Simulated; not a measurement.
NaGa$_{4}$ in space group I4/mmm (No. 139; Na on 2a, Ga on 4d, Ga on 4e) under volume change, plane-wave PAW PBE, shape and atoms relaxed at each volume.

```
V (Å³/atom)  E − E(relaxed) (meV/atom)  P (GPa)
-----------  -------------------------  -------
18.852                            24.8     4.76
19.474                            10.2     2.84
20.095                             2.4     1.27
20.717                             0.0     0.00
21.338                             2.1    -1.06
21.960                             8.0    -1.96
22.581                            17.2    -2.72
```

Q: What does a third-order Birch–Murnaghan fit give for V₀, B₀ and B′?

A: V₀ = 20.71 Å³/atom, B₀ = 39.3 GPa, B′ = 5.3.

The workflow started from a Materials Project entry (that database holds measured and hypothetical structures alike); the Crystallography Open Database files this formula in space group No. 139, but the cells were not matched. Whether it is the stable phase at ambient conditions was not checked. The cell was relaxed with PBE under the symmetry of its start; of distortions, only those at the zone centre were tested.

Potentials: the later of the program's two PAW sets.
